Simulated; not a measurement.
A generator proposed this cell of In₃GaAs₂.

```cif
data_structure
_symmetry_space_group_name_H-M 'P-6m2'
_symmetry_Int_Tables_number 187
_cell_length_a 4.3276
_cell_length_b 4.3276
_cell_length_c 9.3184
_cell_angle_alpha 90.000
_cell_angle_beta 90.000
_cell_angle_gamma 120.000
_cell_volume 151.13
loop_
_atom_site_label
_atom_site_type_symbol
_atom_site_symmetry_multiplicity
_atom_site_Wyckoff_symbol
_atom_site_fract_x
_atom_site_fract_y
_atom_site_fract_z
_atom_site_occupancy
In1 In 1 b 0.00000 0.00000 0.50000 1
In2 In 1 e 0.66667 0.33333 0.00000 1
In3 In 1 f 0.66667 0.33333 0.50000 1
Ga1 Ga 1 a 0.00000 0.00000 0.00000 1
As1 As 2 h 0.33333 0.66667 0.24229 1
```

Computed with an electronic-structure code, DFT PBE, scalar-relativistic, plane waves, PAW. Plane waves to 420 eV, a k mesh through Γ of 6×6×2 on the computed 6-atom cell and Gaussian smearing (0.10 eV); no spin polarisation.

Formation energies are uncorrected and refer to the elements' standard structures at the same level.

Task: Estimate its pressure, forces and energy as it stands.

Result: The pressure is 6.6 GPa (the mean over three directions, positive in compression), the largest force is 0.02 eV/Å, and the energy is +0.71 eV/atom against the elements. The shortest distance is 2.50 Å.

Task: How much does it gain on relaxing, and where does it end?

Result: Relaxing gains about 0.54 eV/atom (the start's value is from the coarse mesh, so the gain is rough) in 28 ionic steps and ends at +0.16 eV/atom on the finer mesh. The symmetry stays P-6m2 (No. 187). The volume per atom shrinks by 1.6 %, from 25.2 to 24.8 Å³. The shortest distance goes from 2.50 Å (In–Ga and In–In) to 2.51 Å (As–As). The ratio c/a of the conventional cell changes by a factor of 0.56. Conventional cell: a = 5.216 Å, c = 6.313 Å. In on its first site is surrounded by 3 In at 3.01 Å, 2 Ga at 3.16 Å and 6 As at 3.56 Å; Ga has 5 In at 3.01–3.16 Å and 6 As at 3.26 Å; As is surrounded by 1 As at 2.51 Å, 3 Ga at 3.26 Å, 3 In at 3.26 Å and 6 In at 3.56 Å; 2 more sites not described.

The last run used a 12×12×6 mesh (in the run's order of axes) for its 6-atom cell and Gaussian smearing of 0.10 eV. The reference form of As is held partly by dispersion forces, which this level lacks. The relaxation can't lower the symmetry of the start. Symmetry constrained the relaxation, so the result can be a saddle point. Another cell of In3GaAs2 relaxed alike, in P-3m1, lies 127 meV/atom lower, so this cell isn't the stable form at this level.

Wall times with 6 atoms in the input, where recorded: PBE single point, 14 s; PBE cell relaxation (4 runs), 87 s to 12 min each. They ran on one thread of AMD EPYC (Zen 3). Launch command: `dft run input.yaml --threads 1 --pin off --max-ram 2560MiB --backend cpu --events-out ev --progress --plain --runs-dir out`. This isn't a like-for-like benchmark. The hosts were shared with other jobs. The program was a development build.
